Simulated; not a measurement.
Ga2PN:
```yaml
crystal:
  lattice:
    - [3.50306, 0.00000, 0.00000]
    - [-1.75153, 3.03374, 0.00000]
    - [0.00000, 0.00000, 5.84365]
  atoms:
    - { symbol: Ga, position: [0.00000, 0.00000, 0.46642] }
    - { symbol: Ga, position: [0.66667, 0.33333, 0.03970] }
    - { symbol: P, position: [0.00000, 0.00000, 0.86963] }
    - { symbol: N, position: [0.66667, 0.33333, 0.37425] }
```

This is the PBEsol-relaxed structure.

**Question.** All from plane-wave PAW PBEsol, unless another level is named. Give the bulk modulus (Birch–Murnaghan fit).

**Answer.** 111 GPa.

**Question.** Predict the highest zone-centre frequency.

**Answer.** 563 cm⁻¹.

Space group P3m1. The start of the workflow was typed in or built on a structure type; neither database checked (COD, Materials Project) lists it. Whether it is the stable phase at ambient conditions was not checked. Symmetry was held in the PBEsol relaxation; whether a distortion lowers the energy is not shown. As this level gives no gap, phonon frequencies hold no LO–TO term and depend on the k-mesh and smearing (Fermi–Dirac, 0.1 eV here).

Potentials: the earlier of the program's two PAW sets. The files were generated under PBE; for other functionals the program regenerates the frozen cores, and for LDA and PBEsol the local potential too.
